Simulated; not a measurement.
Input:

Input:
```yaml
crystal:
  lattice:
    - [0.0, 2.7832763446, 2.7832763446]
    - [2.7832763446, 0.0, 2.7832763446]
    - [2.7832763446, 2.7832763446, 0.0]
  atoms:
    - { symbol: Ca, position: [0.0, 0.0, 0.0] }
kpoints:
  mp_grid: { grid: [13, 13, 13] }
  band_path:
    path:
      - [[0.0, 0.0, 0.0], [0.5, 0.0, 0.5], [0.625, 0.25, 0.625]]  # Γ-X-U
      - [[0.375, 0.375, 0.75], [0.0, 0.0, 0.0], [0.5, 0.5, 0.5], [0.5, 0.25, 0.75], [0.5, 0.0, 0.5]]  # K-Γ-L-W-X
    npoints: 18
hamiltonian:
  xc: r2scan
  pseudopotentials: { kind: paw }
scf:
  n_extra_bands: 8
  convergence: { dr2_threshold: 0.0000000001 }
  occupations: { method: gaussian, width: 0.1 }
checkpoint: { write: metal.run }
output:
  forces: true
  stress: true
  eigenvalues: true
  cutoff_correction: 700 eV
  dos:
    e_range: [-15.0, 12.0]
    de: 0.05
    nscf_kmesh: { grid: [19, 19, 19] }
    projected: { site_lists: { cell: [Ca] } }
```

Output (shortened):

```
Pseudopotential: Ca, paw, valence charge 10
Functional definition: r2SCAN
Crystal: 1 atoms, lattice volume = 43.122 Å³
Basis set: ecut = 500 eV, 1067 PW (Γ), exchange–correlation on 120×120×120 points (64 copies of the dense FFT grid, shifted against one another)
Bands: 13, of which v1, the nominal top of the filled ones, is band 5 counted from 1 (4 counted from 0)
Symmetry: 48 space group operations
Space group: Fm-3m (ITA 225), of the structure as read, at distance tolerance 3.5e-5 Å
k-points: 84 of 2197
SCF iter   1: F=—  HF=-1821.660532 eV  |F-HF|=—  |Δ(HF+E_count)|=         —  Δρ=4.48e-3  dr2=9.26e-3  dr2_τ=1.10e-3  ethr=1.77e-3  ⟨swp⟩=7.2  Hψ=8565  notcnv=0  defer=31
preconditioner: auto → none
SCF iter   2: F=—  HF=-1821.677349 eV  |F-HF|=—  |Δ(HF+E_count)|=   1.68e-2  Δρ=2.41e-3  dr2=3.41e-3  dr2_τ=6.28e-5  ethr=9.26e-5  ⟨swp⟩=3.0  Hψ=2566  notcnv=0  defer=195
SCF iter   3: F=—  HF=-1821.676930 eV  |F-HF|=—  |Δ(HF+E_count)|=   4.19e-4  Δρ=2.45e-4  dr2=3.72e-5  dr2_τ=9.19e-6  ethr=3.41e-5  ⟨swp⟩=2.4  Hψ=1673  notcnv=0  defer=195
SCF iter   4: F=—  HF=-1821.676972 eV  |F-HF|=—  |Δ(HF+E_count)|=   4.18e-5  Δρ=7.07e-5  dr2=1.96e-6  dr2_τ=3.15e-7  ethr=3.72e-7  ⟨swp⟩=2.0  Hψ=1251  notcnv=0  defer=195
SCF iter   5: F=—  HF=-1821.676971 eV  |F-HF|=—  |Δ(HF+E_count)|=   4.61e-7  Δρ=1.83e-5  dr2=8.54e-8  dr2_τ=1.30e-8  ethr=1.96e-8  ⟨swp⟩=2.6  Hψ=1292  notcnv=0  defer=195
SCF iter   6: F=—  HF=-1821.676972 eV  |F-HF|=—  |Δ(HF+E_count)|=   2.47e-7  Δρ=2.42e-6  dr2=2.61e-9  dr2_τ=2.56e-10  ethr=8.54e-10  ⟨swp⟩=3.0  Hψ=1332  notcnv=0  defer=195
SCF iter   7: F=-1821.676972 eV  HF=-1821.676972 eV  |F-HF|=2.93e-11  |Δ(HF+E_count)|=  3.63e-10  Δρ=3.00e-7  dr2=3.94e-11  dr2_τ=3.35e-12  ethr=1.00e-12  ⟨swp⟩=7.3  Hψ=5440  notcnv=0
SCF 1 converged in 7 iterations: F = -1821.676972 eV  dr2 = 3.94e-11
NSCF: frozen V_eff on 110 k-points
NSCF: frozen V_eff on 220 k-points
SCF converged after 7 iterations
Free energy (F): -1821.676972 eV
Harris-Foulkes:  -1821.676972 eV  (|F-HF|=2.93e-11)
Internal energy: -1821.670658 eV  (E = F + TS)
E sigma→0 (E₀):  -1821.673815 eV
Entropy (-TS):   -0.006313 eV (-6.313 meV/atom)
Estimated correction to a cutoff of 700 eV: -0.001336 eV
Fermi energy:    4.818957 eV
--- Per-component energies (eV) ---
  E_band       = -185.838258
  E_kinetic    = 274.875152
  E_local      = -852.813155  (includes V_loc(G=0)·N_el)
  E_nonlocal   = 63.128147
  E_hartree    = 284.831606
  E_xc         = -134.794864
  E_vxc        = -191.120819  (∫ρ·V_xc dr)
  E_paw        = -863.667232  (= ΣΔE_a)
  E_vpaw       = -61.144497  (= ΣTr[D̂ρ^β])
  E_aug_tail   = -0.000004  (compensation charges beyond the density's cutoff)
  E_vtau       = 11.573747  (kinetic-family band-sum trace: ∫τ·v_τ [+ j·A + Jᵃ·Aᵃ] dr)
  E_ewald      = -593.009643
  E_core_change = -0.220665  (= ΣΔE_core)
  E_smearing   = -0.006313  (= −TS)
  E_closure    = 0.000000  (closes the sum)
  Σ components = -1821.676972   (vs F -1821.676972, Δ=0.00e0)
  [band-id]    e_kinetic+e_local+e_nonlocal+2·e_hartree+e_vxc+e_vpaw+e_augmentation_tail+e_vtau = -185.838217   (vs E_band -185.838258, Δ=4.17e-5)
--- Forces (eV/Å), atoms counted from 1 ---
  atom   1  Ca     0.00000000     0.00000000     0.00000000
  max |Σ_I F_I| component: 0.0 eV/Å
--- Stress (GPa, compression-positive) ---
        0.000041       0.000000       0.000000
        0.000000       0.000041       0.000000
        0.000000       0.000000       0.000041
  P = ⅓ Tr σ = 0.0000 GPa (0.000 kbar)
--- Band table (eV; the first three rows and the last of 84) ---
  k-point 0: bands = ["-39.0242", "-19.0505", "-19.0505", "-19.0505", "0.5727", "7.4931", "7.4931", "7.4931", "8.5910", "8.5910", "14.3282", "16.5134", "16.5134"]
  k-point 1: bands = ["-39.0235", "-19.0583", "-19.0515", "-19.0515", "0.6778", "7.3702", "7.5325", "7.5325", "8.5549", "8.5549", "14.4476", "15.6906", "16.5853"]
  k-point 2: bands = ["-39.0214", "-19.0799", "-19.0544", "-19.0544", "0.9876", "7.0411", "7.6158", "7.6158", "8.4971", "8.4971", "14.1487", "14.9099", "16.7323"]
  k-point 83: bands = ["-39.0071", "-19.1440", "-19.1327", "-19.0987", "4.9798", "5.5929", "5.6261", "7.7695", "9.4040", "10.0669", "10.5602", "10.7590", "12.0801"]
```

Cost: roughly 20 core-seconds on shared cores.

Symmetry was held in the r²SCAN relaxation; phonons on a q-mesh show no instability.

Potentials: the later of the program's two PAW sets.

The program is a plane-wave DFT code.
